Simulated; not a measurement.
Ti:
```cif
data_Ti3
_chemical_formula_sum 'Ti3'
_space_group_name_H-M_alt 'P6/mmm'
_space_group_IT_number 191
_space_group_name_Hall '-P 6 2'
_cell_length_a 4.58056
_cell_length_b 4.58056
_cell_length_c 2.83109
_cell_angle_alpha 90.000
_cell_angle_beta 90.000
_cell_angle_gamma 120.000
loop_
_atom_site_label
_atom_site_type_symbol
_atom_site_symmetry_multiplicity
_atom_site_Wyckoff_symbol
_atom_site_fract_x
_atom_site_fract_y
_atom_site_fract_z
_atom_site_occupancy
Ti1 Ti 1 a 0.00000 0.00000 0.00000 1
Ti2 Ti 2 d 0.33333 0.66667 0.50000 1
```

Relaxed at zero pressure with plane-wave PAW PBE.

Problem. The volume is lowered by 3 % and shape and atoms relax at that volume. What pressure results, and how do the axes share the change?

Solution. 3.6 GPa; a -1.0 %, b -1.0 %, c -0.9 %; the energy rises by 6 meV/atom.

Problem. Give the new structure.

Solution. 
Space group P6/mmm (No. 191); a = b = 4.5325 Å, c = 2.8046 Å, α = β = 90.00°, γ = 120.00°

```
atom  site  symmetry       x       y       z
----  ----  --------  ------  ------  ------
Ti      1a     6/mmm  0.0000  0.0000  0.0000
Ti      2d      -6m2  0.3333  0.6667  0.5000
```

The phase is kept; no other phase was compared at this pressure.

This is a known high-pressure phase of the composition, computed here at zero pressure and temperature. The PBE relaxation kept the symmetry of its start; whether a distortion lowers the energy is not shown. No spin polarisation was allowed. Axis ratios of metals converge slowly with the k-mesh, so a and c are less sure than the volume.

Potentials: the later of the program's two PAW sets.
